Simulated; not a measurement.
YSi₂Pt₂ in space group I4/mmm (No. 139; Y on 2a, Si on 4e, Pt on 4d) at seven volumes, DFT-PBEsol with PAW potentials, shape and atoms relaxed at each. One row is withheld.

```tsv
V (Å³/atom)	P (GPa)
15.271	16.87
15.775	?
16.278	4.97
16.782	0.00
17.285	-4.07
17.788	-7.47
18.292	-10.53
```

Q: Fit the shown pressures and predict the withheld one.

A: Third-order Birch–Murnaghan: P = (3/2)B₀(x^(7/2) − x^(5/2))[1 + (3/4)(B′ − 4)(x − 1)] with x = (V₀/V)^(2/3). Least squares on the six rows gives V₀ = 16.792 Å³/atom, B₀ = 146.6 GPa, B′ = 4.08. At V = 15.775, x = 1.0425 and P = 10.41 GPa. The run itself gave 9.92 GPa, off the smooth curve through the other points. The relaxed cell shape does not change evenly along the series: c/a jumps most between this volume and the next larger one. A smooth equation of state cannot foresee such unevenness. These seven volumes do not settle whether the jump is a real response of the crystal to pressure or comes from the relaxation.

The workflow started from an entry of the Crystallography Open Database (COD). Its standing as an ambient phase is unchecked. The PBEsol relaxation kept the symmetry of its start; its stability against distortions is not shown here. No spin polarisation was allowed. Spin–orbit coupling is left out wherever it is not named.

Potentials: the later of the program's two PAW sets.
